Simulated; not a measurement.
Relaxation of Cu$_{6}$SnPb$_{5}$

Level of theory: DFT r2SCAN, scalar-relativistic, plane waves, PAW. Settings: 500 eV cutoff, 6×6×6 k-mesh, Gaussian smearing of 0.10 eV, no spin polarisation.

What was changed: 5 of 6 Sn sites taken by Pb, cell and atoms relaxed.

Spin–orbit coupling is left out, which can shift energies with elements as heavy as these.

Command:

```bash
dft run input.yaml --threads 2 --pin off --max-ram 5120MiB --backend cpu --events-out ev --progress --plain --runs-dir out
```

Input:

```yaml
crystal:
  lattice:
    - [-2.144609353, 3.7145723617, -5.1090005864]
    - [4.2892187059, 0.0, -5.1090005864]
    - [-2.1446093529, -3.7145723617, -5.1090005864]
  atoms:
    - { symbol: Cu, position: [0.6666666667, 0.6666666667, 0.6666666667] }
    - { symbol: Cu, position: [0.3333333333, 0.3333333333, 0.3333333333] }
    - { symbol: Cu, position: [0.0, 0.0, 0.0] }
    - { symbol: Cu, position: [0.8333333333, 0.8333333333, 0.8333333333] }
    - { symbol: Cu, position: [0.5, 0.5, 0.5] }
    - { symbol: Cu, position: [0.1666666667, 0.1666666667, 0.1666666667] }
    - { symbol: Sn, position: [0.9166666667, 0.5833333333, 0.25] }
    - { symbol: Pb, position: [0.5833333333, 0.25, 0.9166666667] }
    - { symbol: Pb, position: [0.25, 0.9166666667, 0.5833333333] }
    - { symbol: Pb, position: [0.4166666667, 0.75, 0.0833333333] }
    - { symbol: Pb, position: [0.0833333333, 0.4166666667, 0.75] }
    - { symbol: Pb, position: [0.75, 0.0833333333, 0.4166666667] }
basis:
  ecutwfc: 500
kpoints:
  mp_grid: { grid: [6, 6, 6] }
hamiltonian:
  xc: r2scan
scf:
  occupations: { method: gaussian, width: 0.1 }
output:
  forces: true
  stress: true
  eigenvalues: true
relax:
  adjacent_minimum: "off"
  f_tol: 0.015
  max_steps: 60
  cell: { stress_tol: 0.15 }
```

F is the free energy. Steps run on the plane waves of an earlier cell, but the last one, and at times one on the way, on a freshly chosen basis, so a repeated geometry can differ a little in energy.

Steps:

```tsv
step	F − F(1) (eV)	largest force component (eV/Å)	V (Å³/atom)	P (GPa)
1	0.0000	0.214	20.350	0.03
2	-0.0434	0.076	20.329	0.09
3	-0.0476	0.043	20.373	-0.05
4	-0.0483	0.002	20.354	0.01
5	-0.0483	0.002	20.354	0.02
```

Relaxed structure:

```
CELL_PARAMETERS angstrom
-2.13860 3.70416 -5.13871
4.27719 0.00000 -5.13871
-2.13860 -3.70416 -5.13871
ATOMIC_POSITIONS crystal
Cu 0.67479 0.66478 0.65753
Cu 0.32420 0.34146 0.33145
Cu 0.99811 0.99086 0.00812
Cu 0.83522 0.82521 0.84247
Cu 0.50914 0.50189 0.49188
Cu 0.15854 0.17580 0.16855
Sn 0.91667 0.58333 0.25000
Pb 0.58415 0.25081 0.91748
Pb 0.24919 0.91585 0.58252
Pb 0.41667 0.75339 0.07994
Pb 0.08673 0.41327 0.75000
Pb 0.74661 0.08333 0.42006
```

It takes space group R32 (No. 155, trigonal). The conventional cell has a = 7.408 Å, b = 7.408 Å, c = 15.416 Å, α = 90.00°, β = 90.00°, γ = 120.00°. Cu (site symmetry 1) is surrounded by 2 Cu at 2.54 to 2.60 Å and 1 Sn at 2.72 Å and 5 Pb at 2.76 to 2.84 Å. Sn (site symmetry 32) is surrounded by 6 Cu at 2.72 Å. Pb (site symmetry 3) has 6 Cu at 2.80 to 2.82 Å as nearest neighbours. Pb (site symmetry 2) has 6 Cu at 2.76 to 2.84 Å as nearest neighbours.

The run converged. It took 5.5 min on 2 threads of Intel(R) Xeon(R) Platinum 8488C (Sapphire Rapids) (shared host), peak memory 1.7 GiB.